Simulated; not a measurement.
**Question.** Monolayer Se (α-tellurene (1T)-type, P-3m1 in the vacuum cell, 3 atoms) is relaxed with DFT-r²SCAN+D4 with PAW potentials. What in-plane lattice and thickness result?

**Answer.** a = 3.706 Å; 3.13 Å between the outermost nuclei.

Band gap: 0.89 eV (indirect). Valence-band maximum: on the K–Γ line, 70 % of the way from K. Ionisation potential (Kohn–Sham): 5.74 eV. Electron affinity (Kohn–Sham): 4.84 eV. Electron effective mass, in the valley at Γ: 0.11 mₑ. Electron effective mass with spin–orbit coupling, in the valley at Γ: 0.11 mₑ. Gap with spin–orbit coupling: 0.84 eV. HSE06 gap on the r²SCAN+D4 cell: 1.13 eV. HSE06 ionisation potential: 5.90 eV.

The layer was typed in or built on a layer type; whether it exists free-standing was not checked. The r²SCAN+D4 relaxation kept the symmetry of its start; its stability against distortions is not shown here. Scalar-relativistic: spin–orbit coupling is off unless named, which matters more the heavier the elements.

Potentials: the later of the program's two PAW sets.
